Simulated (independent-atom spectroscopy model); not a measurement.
SrZn₂: neutron scattering length density

Material: SrZn₂, density 4.979 g/cm³ (from a cell in the Crystallography Open Database). Computed from tabulated neutron scattering lengths and cross sections; absorption goes as the wavelength, and magnetic scattering is left out.

Wavelength 2.5 Å.

| Quantity | Value |
| --- | --- |
| Scattering length density | 2.52 × 10⁻⁶ Å⁻² |
| Critical q | 0.0113 Å⁻¹ |
| Absorption coefficient | 0.0668 cm⁻¹ |
| Incoherent coefficient | 0.00294 cm⁻¹ |
| N × coherent cross section (no crystal structure) | 0.196 cm⁻¹ |
| 1/e length, absorption and incoherent | 143 mm |
| X-ray scattering length density at Cu Kα (rₑNΣf₁, Henke) | 36.6 × 10⁻⁶ Å⁻² |
